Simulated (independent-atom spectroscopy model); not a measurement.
Calculated thin-foil intensities (RBEB ionisation, xraylib yields and rates) for an ideal detector. Only a fixed set of main lines is modelled (Kα, Kβ; from Sc Lℓ, Lη, Lα, Lβ1-4,6,15, Lγ1-3; from Gd Mα and Mβ, which are rough), and Siegbahn partners within 80 eV are merged at their weighted mean. Lines under 0.5 % are left out. Conditions: 200 keV beam, spectrum up to 10 keV.

Q: Every element of the compound shows at least one peak. Which elements are present, and in what ratio?

```tsv
energy (keV)	relative intensity
1.204	4.5
1.245	1.7
1.379	100.0
1.419	42.8
1.490	5.9
2.984	12.7
3.151	4.8
3.223	1.2
3.348	1.2
4.289	2.3
4.730	0.71
4.838	58.2
5.263	25.8
5.276	3.9
5.363	6.0
5.434	0.52
5.613	9.4
6.054	4.3
6.335	2.3
```

In this model the signal per atom, relative to the largest, is 0.988 for the peak at 1.379, 1.00 for the peak at 2.984, 0.920 for the peak at 4.838.

A: Ce₅AgSe₈. Assignments: 1.204 Se Lℓ, 1.245 Se Lη, 1.379 Se Lα1,2, 1.419 Se Lβ1, 1.490 Se Lβ3,4, 2.984 Ag Lα1,2, 3.151 Ag Lβ1, 3.223 Ag Lβ3,4, 3.348 Ag Lβ2,15, 4.289 Ce Lℓ, 4.730 Ce Lη, 4.838 Ce Lα1,2, 5.263 Ce Lβ1, 5.276 Ce Lβ4, 5.363 Ce Lβ3, 5.434 Ce Lβ6, 5.613 Ce Lβ2,15, 6.054 Ce Lγ1, 6.335 Ce Lγ2,3. Intensity over signal per atom gives Se 100.0/0.988 ≈ 100, Ag 12.7/1.00 ≈ 13, Ce 58.2/0.920 ≈ 63, in the ratio 8 : 1 : 5.
